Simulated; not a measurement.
Input file for the program:

Input:
```yaml
crystal:
  lattice:
    - [5.434851904, 0.0, 0.0]
    - [-2.717425952, 4.7067198147, 0.0]
    - [0.0, 0.0, 4.3020758653]
  atoms:
    - { symbol: La, position: [0.0, 0.0, 0.0] }
    - { symbol: Ga, position: [0.5, 0.0, 0.5] }
    - { symbol: Ga, position: [0.5, 0.5, 0.5] }
    - { symbol: Ga, position: [0.0, 0.5, 0.5] }
    - { symbol: Pd, position: [0.6666666667, 0.3333333333, 0.0] }
    - { symbol: Pd, position: [0.3333333333, 0.6666666667, 0.0] }
kpoints:
  mp_grid: { grid: [9, 9, 10] }
hamiltonian:
  xc: r2scan
  pseudopotentials: { kind: paw }
scf:
  occupations: { method: gaussian, width: 0.1 }
relax:
  f_tol: 0.01
  max_steps: 60
  cell: { stress_tol: 0.015 }
output: { eigenvalues: true }
```

Output (shortened):

```
Pseudopotential: La, paw, valence charge 11
Pseudopotential: Ga, paw, valence charge 13
Pseudopotential: Pd, paw, valence charge 18
Functional definition: r2SCAN
Crystal: 6 atoms, lattice volume = 110.048 Å³
Basis set: ecut = 500 eV, 2775 PW (Γ), exchange–correlation on 160×160×128 points (64 copies of the dense FFT grid, shifted against one another)
Bands: 52, of which v1, the nominal top of the filled ones, is band 43 counted from 1 (42 counted from 0)
Symmetry: 24 space group operations
Space group: P6/mmm (ITA 191), of the structure as read, at distance tolerance 4.8e-5 Å
k-points: 72 of 810
SCF iter   1: F=—  HF=-31611.759320 eV  |F-HF|=—  |Δ(HF+E_count)|=         —  Δρ=1.38e-2  dr2=3.05e-1  dr2_τ=2.92e-2  ethr=1.77e-3  ⟨swp⟩=5.7  Hψ=13363  notcnv=0
preconditioner: auto → Kerker (q_TF=auto, 2.618 Å⁻¹)
SCF iter   2: F=—  HF=-31611.807629 eV  |F-HF|=—  |Δ(HF+E_count)|=   4.83e-2  Δρ=6.11e-3  dr2=6.94e-2  dr2_τ=2.85e-3  ethr=3.55e-4  ⟨swp⟩=2.6  Hψ=7204  notcnv=0  defer=236
SCF iter   3: F=—  HF=-31611.798395 eV  |F-HF|=—  |Δ(HF+E_count)|=   9.23e-3  Δρ=3.15e-3  dr2=2.47e-2  dr2_τ=3.00e-4  ethr=8.07e-5  ⟨swp⟩=2.8  Hψ=6733  notcnv=0  defer=235
SCF iter   4: F=—  HF=-31611.794581 eV  |F-HF|=—  |Δ(HF+E_count)|=   3.81e-3  Δρ=9.17e-4  dr2=1.63e-3  dr2_τ=3.72e-5  ethr=2.88e-5  ⟨swp⟩=2.8  Hψ=6593  notcnv=0  defer=227
SCF iter   5: F=—  HF=-31611.794642 eV  |F-HF|=—  |Δ(HF+E_count)|=   6.03e-5  Δρ=5.01e-4  dr2=4.73e-4  dr2_τ=2.41e-5  ethr=1.89e-6  ⟨swp⟩=2.1  Hψ=6544  notcnv=0  defer=217
SCF iter   6: F=—  HF=-31611.794579 eV  |F-HF|=—  |Δ(HF+E_count)|=   6.29e-5  Δρ=2.28e-4  dr2=1.00e-4  dr2_τ=4.42e-6  ethr=5.50e-7  ⟨swp⟩=2.0  Hψ=5860  notcnv=0  defer=217
SCF iter   7: F=—  HF=-31611.794599 eV  |F-HF|=—  |Δ(HF+E_count)|=   2.04e-5  Δρ=6.62e-5  dr2=1.05e-5  dr2_τ=4.13e-7  ethr=1.17e-7  ⟨swp⟩=2.0  Hψ=6009  notcnv=0  defer=217
SCF iter   8: F=—  HF=-31611.794602 eV  |F-HF|=—  |Δ(HF+E_count)|=   2.93e-6  Δρ=2.97e-5  dr2=2.26e-6  dr2_τ=2.24e-8  ethr=1.22e-8  ⟨swp⟩=2.0  Hψ=6411  notcnv=0  defer=215
SCF iter  10: F=-31611.794604 eV  HF=-31611.794604 eV  |F-HF|=1.81e-8  |Δ(HF+E_count)|=   7.91e-8  Δρ=3.55e-6  dr2=2.75e-8  dr2_τ=6.74e-10  ethr=1.16e-10  ⟨swp⟩=10.7  Hψ=17034  notcnv=0
SCF 1 converged in 10 iterations: F = -31611.794604 eV  dr2 = 2.75e-8
relax step   1: F+E_penalty+E_count = -31611.79460426 eV  Δ(F+E_penalty+E_count) = +0.000e0 eV  max|allowed force component| = 4.086e-17 eV/Å  Δτ_max = 0.0000 Å  P = -0.054 GPa  Ω = 110.048 Å³  (10 SCF iters, dr2 threshold 1.00e-7 eV, accepted)
Crystal: 6 atoms, lattice volume = 109.937 Å³
iter 1 solved again at ethr=1.38e-7 eV; its pass at ethr=3.10e-3 eV (dr2=1.18e-4 eV) is discarded
SCF iter   1: F=—  HF=-31611.794546 eV  |F-HF|=—  |Δ(HF+E_count)|=         —  Δρ=2.47e-4  dr2=1.17e-4  dr2_τ=1.24e-4  ethr=1.38e-7  ⟨swp⟩=2.1  Hψ=15118  notcnv=0
preconditioner: auto → Kerker (q_TF=auto, 2.619 Å⁻¹)
SCF iter   2: F=—  HF=-31611.794762 eV  |F-HF|=—  |Δ(HF+E_count)|=   2.17e-4  Δρ=1.18e-4  dr2=1.11e-5  dr2_τ=3.73e-6  ethr=1.36e-7  ⟨swp⟩=2.0  Hψ=6560  notcnv=0
SCF iter   3: F=—  HF=-31611.794752 eV  |F-HF|=—  |Δ(HF+E_count)|=   1.02e-5  Δρ=5.34e-5  dr2=3.88e-6  dr2_τ=1.37e-7  ethr=1.29e-8  ⟨swp⟩=2.0  Hψ=4499  notcnv=0
SCF iter   4: F=—  HF=-31611.794752 eV  |F-HF|=—  |Δ(HF+E_count)|=   5.73e-8  Δρ=1.65e-5  dr2=6.27e-7  dr2_τ=8.15e-9  ethr=4.52e-9  ⟨swp⟩=2.0  Hψ=6160  notcnv=0
SCF iter   5: F=—  HF=-31611.794752 eV  |F-HF|=—  |Δ(HF+E_count)|=   5.51e-8  Δρ=8.11e-6  dr2=7.73e-8  dr2_τ=2.88e-9  ethr=7.29e-10  ⟨swp⟩=2.0  Hψ=6060  notcnv=0
SCF iter   6: F=-31611.794752 eV  HF=-31611.794752 eV  |F-HF|=6.40e-10  |Δ(HF+E_count)|=   1.19e-8  Δρ=4.16e-6  dr2=1.57e-8  dr2_τ=8.17e-10  ethr=3.59e-11  ⟨swp⟩=4.2  Hψ=13371  notcnv=0
SCF 2 converged in 6 iterations: F = -31611.794752 eV  dr2 = 1.57e-8
relax step   2: F+E_penalty+E_count = -31611.79475212 eV  Δ(F+E_penalty+E_count) = -1.479e-4 eV  max|allowed force component| = 4.549e-17 eV/Å  Δτ_max = 0.0000 Å  P = +0.047 GPa  Ω = 109.937 Å³  energy of the carried Pulay correction = +8.435e-5 eV  (6 SCF …
Crystal: 6 atoms, lattice volume = 110.003 Å³
iter 1 solved again at ethr=5.74e-8 eV; its pass at ethr=3.10e-3 eV (dr2=4.94e-5 eV) is discarded
SCF iter   1: F=—  HF=-31611.794682 eV  |F-HF|=—  |Δ(HF+E_count)|=         —  Δρ=1.59e-4  dr2=5.34e-5  dr2_τ=1.48e-5  ethr=5.74e-8  ⟨swp⟩=2.7  Hψ=14998  notcnv=0
preconditioner: auto → Kerker (q_TF=auto, 2.619 Å⁻¹)
SCF iter   2: F=—  HF=-31611.794715 eV  |F-HF|=—  |Δ(HF+E_count)|=   3.34e-5  Δρ=6.76e-5  dr2=3.73e-6  dr2_τ=1.56e-6  ethr=5.74e-8  ⟨swp⟩=2.0  Hψ=5505  notcnv=0
SCF iter   3: F=—  HF=-31611.794708 eV  |F-HF|=—  |Δ(HF+E_count)|=   7.06e-6  Δρ=2.91e-5  dr2=1.64e-6  dr2_τ=4.60e-8  ethr=4.34e-9  ⟨swp⟩=2.0  Hψ=4605  notcnv=0
SCF iter   4: F=—  HF=-31611.794708 eV  |F-HF|=—  |Δ(HF+E_count)|=   2.12e-7  Δρ=8.35e-6  dr2=2.36e-7  dr2_τ=1.75e-9  ethr=1.90e-9  ⟨swp⟩=2.0  Hψ=4903  notcnv=0
SCF iter   5: F=—  HF=-31611.794708 eV  |F-HF|=—  |Δ(HF+E_count)|=   5.34e-8  Δρ=4.31e-6  dr2=3.55e-8  dr2_τ=1.27e-9  ethr=2.75e-10  ⟨swp⟩=2.0  Hψ=6129  notcnv=0
SCF iter   6: F=-31611.794708 eV  HF=-31611.794708 eV  |F-HF|=7.60e-10  |Δ(HF+E_count)|=   3.12e-9  Δρ=1.52e-6  dr2=4.14e-9  dr2_τ=1.00e-10  ethr=7.65e-12  ⟨swp⟩=4.1  Hψ=13408  notcnv=0
SCF 3 converged in 6 iterations: F = -31611.794708 eV  dr2 = 4.14e-9
relax step   3: F+E_penalty+E_count = -31611.79470772 eV  Δ(F+E_penalty+E_count) = +4.440e-5 eV  max|allowed force component| = 5.551e-17 eV/Å  Δτ_max = 0.0000 Å  P = -0.023 GPa  Ω = 110.003 Å³  energy of the carried Pulay correction = +3.572e-5 eV  (6 SCF …
Crystal: 6 atoms, lattice volume = 109.982 Å³
iter 1 solved again at ethr=6.48e-9 eV; its pass at ethr=3.10e-3 eV (dr2=5.58e-6 eV) is discarded
SCF iter   1: F=—  HF=-31611.794721 eV  |F-HF|=—  |Δ(HF+E_count)|=         —  Δρ=5.45e-5  dr2=6.02e-6  dr2_τ=2.44e-6  ethr=6.48e-9  ⟨swp⟩=2.0  Hψ=14816  notcnv=0
preconditioner: auto → Kerker (q_TF=auto, 2.619 Å⁻¹)
SCF iter   2: F=—  HF=-31611.794725 eV  |F-HF|=—  |Δ(HF+E_count)|=   3.88e-6  Δρ=2.24e-5  dr2=3.97e-7  dr2_τ=1.71e-7  ethr=6.48e-9  ⟨swp⟩=2.0  Hψ=6701  notcnv=0
SCF iter   3: F=—  HF=-31611.794725 eV  |F-HF|=—  |Δ(HF+E_count)|=   8.37e-9  Δρ=1.01e-5  dr2=1.79e-7  dr2_τ=5.11e-9  ethr=4.62e-10  ⟨swp⟩=2.0  Hψ=4584  notcnv=0
SCF iter   4: F=—  HF=-31611.794725 eV  |F-HF|=—  |Δ(HF+E_count)|=   1.76e-8  Δρ=2.92e-6  dr2=2.36e-8  dr2_τ=1.42e-10  ethr=2.09e-10  ⟨swp⟩=2.0  Hψ=4874  notcnv=0
SCF iter   5: F=-31611.794725 eV  HF=-31611.794725 eV  |F-HF|=1.88e-9  |Δ(HF+E_count)|=   5.49e-9  Δρ=1.29e-6  dr2=3.23e-9  dr2_τ=9.32e-11  ethr=4.28e-12  ⟨swp⟩=3.7  Hψ=15896  notcnv=0
SCF 4 converged in 5 iterations: F = -31611.794725 eV  dr2 = 3.23e-9
relax step   4: F+E_penalty+E_count = -31611.79472526 eV  Δ(F+E_penalty+E_count) = -1.754e-5 eV  max|allowed force component| = 5.551e-17 eV/Å  Δτ_max = 0.0000 Å  P =  0.000 GPa  Ω = 109.982 Å³  energy of the carried Pulay correction = +5.085e-5 eV  (5 SCF …
Crystal: 6 atoms, lattice volume = 109.982 Å³
iter 1 solved again at ethr=5.66e-9 eV; its pass at ethr=3.10e-3 eV (dr2=4.87e-6 eV) is discarded
SCF iter   1: F=—  HF=-31611.794671 eV  |F-HF|=—  |Δ(HF+E_count)|=         —  Δρ=3.64e-6  dr2=4.97e-9  dr2_τ=1.62e-8  ethr=5.66e-9  ⟨swp⟩=4.2  Hψ=26458  notcnv=0
preconditioner: auto → Kerker (q_TF=auto, 2.619 Å⁻¹)
SCF iter   2: F=—  HF=-31611.794671 eV  |F-HF|=—  |Δ(HF+E_count)|=   7.40e-8  Δρ=2.05e-6  dr2=2.00e-9  dr2_τ=6.52e-10  ethr=5.78e-12  ⟨swp⟩=2.0  Hψ=6846  notcnv=0
SCF iter   3: F=—  HF=-31611.794671 eV  |F-HF|=—  |Δ(HF+E_count)|=   1.55e-9  Δρ=7.07e-7  dr2=6.76e-10  dr2_τ=7.47e-11  ethr=2.32e-12  ⟨swp⟩=2.0  Hψ=5951  notcnv=0
SCF iter   4: F=—  HF=-31611.794671 eV  |F-HF|=—  |Δ(HF+E_count)|=  2.29e-10  Δρ=2.85e-7  dr2=1.69e-10  dr2_τ=3.16e-12  ethr=1.00e-12  ⟨swp⟩=2.3  Hψ=6205  notcnv=0
SCF iter   5: F=—  HF=-31611.794671 eV  |F-HF|=—  |Δ(HF+E_count)|=  3.27e-11  Δρ=1.02e-7  dr2=1.24e-11  dr2_τ=9.70e-13  ethr=1.00e-12  ⟨swp⟩=1.9  Hψ=3859  notcnv=0
SCF iter   6: F=-31611.794671 eV  HF=-31611.794671 eV  |F-HF|=7.28e-12  |Δ(HF+E_count)|=  3.64e-12  Δρ=5.72e-8  dr2=3.62e-12  dr2_τ=4.09e-13  ethr=1.00e-12  ⟨swp⟩=5.5  Hψ=17126  notcnv=0
SCF 5 converged in 6 iterations: F = -31611.794671 eV  dr2 = 3.62e-12
relax step   5: F+E_penalty+E_count = -31611.79467140 eV  Δ(F+E_penalty+E_count) = +5.386e-5 eV  max|allowed force component| = 7.401e-17 eV/Å  Δτ_max = 0.0000 Å  P =  0.000 GPa  Ω = 109.982 Å³  stress off target by 5.04e-4 GPa  SCF on the basis re-selected …
basis re-selected at this cell: Δ(F+E_penalty+E_count) = +5.386e-5 eV, ΔP =  0.000 GPa vs the last step
the relaxation is at rest under the 24 symmetry operations that the run kept from its start: a minimum is not shown …
SCF converged after 6 iterations
Free energy (F): -31611.794671 eV
Harris-Foulkes:  -31611.794671 eV  (|F-HF|=7.28e-12)
Internal energy: -31611.783744 eV  (E = F + TS)
E sigma→0 (E₀):  -31611.789207 eV
Entropy (-TS):   -0.010928 eV (-1.821 meV/atom)
Fermi energy:    14.275832 eV
--- Per-component energies (eV) ---
  E_band       = -490.243908
  E_kinetic    = 1572.544836
  E_local      = -10698.981666  (includes V_loc(G=0)·N_el)
  E_nonlocal   = 1805.859628
  E_hartree    = 4808.838235
  E_xc         = -642.872966
  E_vxc        = -810.229524  (∫ρ·V_xc dr)
  E_paw        = -18991.575832  (= ΣΔE_a)
  E_vpaw       = -2030.315646  (= ΣTr[D̂ρ^β])
  E_aug_tail   = 0.000089  (compensation charges beyond the density's cutoff)
  E_vtau       = 53.202079  (kinetic-family band-sum trace: ∫τ·v_τ [+ j·A + Jᵃ·Aᵃ] dr)
  E_ewald      = -9462.801196
  E_core_change = -2.794870  (= ΣΔE_core)
  E_smearing   = -0.010928  (= −TS)
  E_closure    = 0.000000  (closes the sum)
  Σ components = -31611.794671   (vs F -31611.794671, Δ=0.00e0)
  [band-id]    e_kinetic+e_local+e_nonlocal+2·e_hartree+e_vxc+e_vpaw+e_augmentation_tail+e_vtau = -490.243734   (vs E_band -490.243908, Δ=1.74e-4)
--- Forces (eV/Å), atoms counted from 1 ---
  atom   1  La     0.00000000     0.00000000     0.00000000
  atom   2  Ga     0.00000000     0.00000000     0.00000000
  atom   3  Ga     0.00000000     0.00000000     0.00000000
  atom   4  Ga     0.00000000     0.00000000     0.00000000
  atom   5  Pd     0.00000000     0.00000000     0.00000000
  atom   6  Pd     0.00000000     0.00000000     0.00000000
  max |Σ_I F_I| component: 1.39e-17 eV/Å
--- Stress (GPa, compression-positive) ---
       -0.000504       0.000000       0.000000
        0.000000      -0.000504       0.000000
        0.000000       0.000000       0.000080
  P = ⅓ Tr σ = -0.0003 GPa (-0.003 kbar)
--- Band table (eV; the first three rows and the last of 72) ---
  k-point 0: bands = ["-72.8162", "-72.8115", "-37.8202", "-37.8127", "-37.6972", "-37.6972", "-37.6599", "-37.6599", "-19.2937", "-2.6876", "-2.6876", "-2.5351", "-1.3368", "-1.1968", "-1.1968", "-1.1129", "-1.0059", "-0.9968", "-0.9968", "-0.8646", …
  k-point 1: bands = ["-72.8162", "-72.8115", "-37.8203", "-37.8127", "-37.6972", "-37.6972", "-37.6599", "-37.6599", "-19.2924", "-2.6875", "-2.6875", "-2.5663", "-1.3341", "-1.1967", "-1.1967", "-1.1186", "-1.0017", "-0.9911", "-0.9911", "-0.8651", …
  k-point 2: bands = ["-72.8162", "-72.8115", "-37.8207", "-37.8129", "-37.6971", "-37.6971", "-37.6599", "-37.6599", "-19.2889", "-2.6874", "-2.6874", "-2.6456", "-1.3270", "-1.1964", "-1.1964", "-1.1334", "-0.9909", "-0.9762", "-0.9762", "-0.8663", …
  k-point 71: bands = ["-72.8139", "-72.8139", "-37.8175", "-37.8175", "-37.7009", "-37.6785", "-37.6785", "-37.6562", "-19.2763", "-2.8006", "-2.6851", "-2.6851", "-1.1349", "-1.0835", "-1.0835", "-1.0314", "-1.0314", "-0.9595", "-0.9595", "-0.9430", …
--- Relaxed structure (4 steps of the walk, 4 accepted, 1 SCFs on fresh bases) ---
  F+E_penalty+E_count = -31611.79467140 eV   max|allowed force component| = 7.401e-17 eV/Å   (the final SCF, on the basis selected at the relaxed cell)
  cell:  # Å, volume = 109.9819 Å³
    - [5.431018352795957, 0.0, 0.0]
    - [-2.7155091763979784, 4.703399861940816, 0.0]
    - [0.0, 0.0, 4.305545694065688]
  atoms:
    - { symbol: La, position: [0.0, 0.0, 0.0] }
    - { symbol: Ga, position: [0.5, 0.0, 0.49999999999999994] }
    - { symbol: Ga, position: [0.5, 0.49999999999999994, 0.49999999999999994] }
    - { symbol: Ga, position: [-2.7755575615628914e-17, 0.49999999999999994, 0.49999999999999994] }
    - { symbol: Pd, position: [0.6666666666666667, 0.33333333333333337, 0.0] }
    - { symbol: Pd, position: [0.3333333333333333, 0.6666666666666667, 0.0] }
```

Cost: around 2.5 core-minutes (rough) on shared cores.

The first step of the workflow began from a Materials Project structure, measured or hypothetical; the Crystallography Open Database files this formula in space group No. 191, but the cells were not matched. Whether it is the stable phase at ambient conditions was not checked. Symmetry was held in the r²SCAN relaxation; whether a distortion lowers the energy is not shown. The run is not spin-polarised. Scalar-relativistic: spin–orbit coupling is off unless named, which matters more the heavier the elements.

Potentials: the later of the program's two PAW sets.

The program is a plane-wave DFT code.
